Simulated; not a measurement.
C in space group P6_222 (No. 180; C on 3c) at seven volumes, PBEsol in a plane-wave PAW code, shape and atoms relaxed at each. One row is withheld.

```json
[
 {"V (Å³/atom)": "4.913", "P (GPa)": "50.53", "gap on the k-mesh (eV)": "1.57"},
 {"V (Å³/atom)": "5.074", "P (GPa)": "31.19", "gap on the k-mesh (eV)": "1.64"},
 {"V (Å³/atom)": "5.236", "P (GPa)": "?", "gap on the k-mesh (eV)": "?"},
 {"V (Å³/atom)": "5.398", "P (GPa)": "0.00", "gap on the k-mesh (eV)": "1.77"},
 {"V (Å³/atom)": "5.560", "P (GPa)": "-12.52", "gap on the k-mesh (eV)": "1.82"},
 {"V (Å³/atom)": "5.722", "P (GPa)": "-23.33", "gap on the k-mesh (eV)": "1.88"},
 {"V (Å³/atom)": "5.884", "P (GPa)": "-32.67", "gap on the k-mesh (eV)": "1.92"}
]
```

Q: Fit the shown pressures and predict the withheld one.

A: P = (3/2)B₀(x^(7/2) − x^(5/2))[1 + (3/4)(B′ − 4)(x − 1)] with x = (V₀/V)^(2/3). Least squares on the six rows gives V₀ = 5.398 Å³/atom, B₀ = 448 GPa, B′ = 3.87. At V = 5.236, x = 1.0205 and P = 14.48 GPa. The run itself gave 14.47 GPa.

Q: Do the same for the gap.

A: A parabola in y = ln(V/V₀) gives E_g = 1.77 + (1.9)y + (-2)y² eV; at y = -0.0305 that is 1.71 eV. The run gave 1.70 eV.

The start of the workflow was typed in or built on a structure type; neither database checked (COD, Materials Project) lists it. It is not the phase usual at ambient conditions (space group No. 194, 227). The PBEsol relaxation kept the symmetry of its start; phonons on a q-mesh show no instability.

Potentials: the later of the program's two PAW sets.
